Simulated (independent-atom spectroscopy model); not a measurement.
Rb₂Te₅: electron backscattering and penetration

Material: Rb₂Te₅, density 4.769 g/cm³ (from a DFT-relaxed cell). Simulated by single-scattering Monte Carlo in a thick homogeneous target (6000 tracks per energy, so values carry statistical noise): Dirac partial-wave elastic cross sections of free atoms and continuous slowing down by the Joy-Luo formula, without straggling or secondary electrons. Tracks are followed down to 3 % of the beam energy or 100 eV, whichever is larger.

Beam tilt 0° from the normal.

```
beam (keV)  backscatter coefficient  mean exit energy / beam energy  depth holding 99 % of tracks (nm)  median deposition depth (nm)  radius holding 90 % of exits (nm)
         5                     0.39                            0.73                                240                            72                                120
        10                     0.39                            0.73                                690                           210                                350
        25                     0.40                            0.74                               3000                           870                               1500
```

Run: 1.2 s of CPU time on 1 thread of Intel(R) Xeon(R) Processor @ 2.60GHz (shared host), peak memory 0.87 GiB.
